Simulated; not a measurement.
## 33S NMR of the central transition in KCSN

Cell: a computed structure from the Materials Project (it need not be an observed phase), taken as it stands.

Space group Pbcm (No. 57); a = 6.8499, b = 6.7033, c = 7.7665 Å.

| site | Wyckoff | site symmetry | x | y | z |
| --- | --- | --- | --- | --- | --- |
| K | 4c | 2.. | 0.8012 | 0.7500 | 0.5000 |
| C | 4d | ..m | 0.2317 | 0.7128 | 0.7500 |
| S | 4d | ..m | 0.3952 | 0.8897 | 0.7500 |
| N | 4d | ..m | 0.8883 | 0.0838 | 0.7500 |

One atom of each set is listed.

Computed with an electronic-structure code: DFT, PBE, plane waves and PAW, scalar-relativistic, 420 eV cutoff, Γ-centred 4×4×4 k-points, Fermi–Dirac smearing 0.02 eV.

33S has I = 3/2 and Q = -69.40 mb (Pyykkö 2018); at 23.5 T its Larmor frequency is ν₀ = 76.9 MHz. Only the quadrupole interaction is simulated: positions count from each site's isotropic chemical shift, and shift anisotropy, dipolar and J coupling are left out.

Simulated pattern of one S site (static powder, Gaussian broadening 80 kHz):

```json
{"offset (kHz)": "-1566.7", "height": "0"}
{"offset (kHz)": "-1486.0", "height": "8"}
{"offset (kHz)": "-1405.4", "height": "75"}
{"offset (kHz)": "-1324.7", "height": "100"}
{"offset (kHz)": "-1244.0", "height": "65"}
{"offset (kHz)": "-1163.3", "height": "51"}
{"offset (kHz)": "-1082.6", "height": "44"}
{"offset (kHz)": "-1002.0", "height": "40"}
{"offset (kHz)": "-921.3", "height": "37"}
{"offset (kHz)": "-840.6", "height": "35"}
{"offset (kHz)": "-759.9", "height": "33"}
{"offset (kHz)": "-679.2", "height": "32"}
{"offset (kHz)": "-598.6", "height": "31"}
{"offset (kHz)": "-517.9", "height": "30"}
{"offset (kHz)": "-437.2", "height": "29"}
{"offset (kHz)": "-356.5", "height": "29"}
{"offset (kHz)": "-275.8", "height": "29"}
{"offset (kHz)": "-195.2", "height": "29"}
{"offset (kHz)": "-114.5", "height": "29"}
{"offset (kHz)": "-33.8", "height": "28"}
{"offset (kHz)": "46.9", "height": "23"}
{"offset (kHz)": "127.6", "height": "23"}
{"offset (kHz)": "208.2", "height": "24"}
{"offset (kHz)": "288.9", "height": "26"}
{"offset (kHz)": "369.6", "height": "28"}
{"offset (kHz)": "450.3", "height": "30"}
{"offset (kHz)": "531.0", "height": "34"}
{"offset (kHz)": "611.6", "height": "42"}
{"offset (kHz)": "692.3", "height": "62"}
{"offset (kHz)": "773.0", "height": "74"}
{"offset (kHz)": "853.7", "height": "10"}
{"offset (kHz)": "934.4", "height": "0"}
```

Problem. Which |C_Q| and η does the pattern imply?

Solution. The pattern spans 2226 kHz before broadening and its centre of gravity is at -417 kHz, which fixes P_Q; the places of the horns and steps fix η. That gives P_Q = 35.8 MHz, |C_Q| = 35.8 MHz and η = 0.03. The sign of C_Q can't be read from the pattern.

At S V_zz points along its bond to C (within 1°).

With ν_Q/ν₀ up to 0.23, terms beyond second order are no longer negligible.

The largest force is 0.5 eV/Å, so the atoms aren't at the calculated equilibrium and relaxing them would move these values.

The run behind this (16 atoms in its input) took 48 s of wall time on one thread of Intel Xeon Platinum 8259CL (Skylake/Cascade Lake). The command was `dft run input.yaml --threads 1 --pin off --max-ram 2560MiB --backend cpu --events-out ev --progress --plain --runs-dir out`. The host was shared with other jobs. The program was a development build.
